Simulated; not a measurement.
According to plane-wave PAW PBEsol, HfO2 in the orthorhombic phase (Pnma; Hf on 4c, O on 4c, O on 4c) relaxes to a = 5.527 Å, b = 3.294 Å, c = 6.453 Å. O on 4c has 4 nearest neighbours from 2.12 Å (tetrahedral). Its formation energy from the elements is -3.43 eV/atom, with no fitted shifts.

The Kohn–Sham gap is 3.29 eV (direct). The valence maximum lies at Γ and the conduction minimum at Γ. The screened hybrid HSE06 puts the gap at 4.92 eV. Gap from PBEsol with spin–orbit coupling: 3.24 eV. Electrons at the band edge weigh 0.59, 0.68, 2.2 mₑ (principal values). The hole mass is 0.46, 1.4, 3.2 mₑ (principal values).

The bulk modulus is 235 GPa. The elastic constants imply a Debye temperature near 463 K. Born charges are Hf +5.00, O -2.52 to -2.48 e.

The first step of the workflow began from a Materials Project structure, measured or hypothetical; the Crystallography Open Database copy checked does not list it. It is not the phase usual at ambient conditions (space group No. 14, 29). The cell was relaxed with PBEsol under the symmetry of its start; its stability against distortions is not shown here. The run is not spin-polarised. The references are the lowest solids computed at this level, not always the standard phases (solids in place of the gases). Scalar-relativistic: spin–orbit coupling is off unless named, which matters more the heavier the elements.

Potentials: the later of the program's two PAW sets.
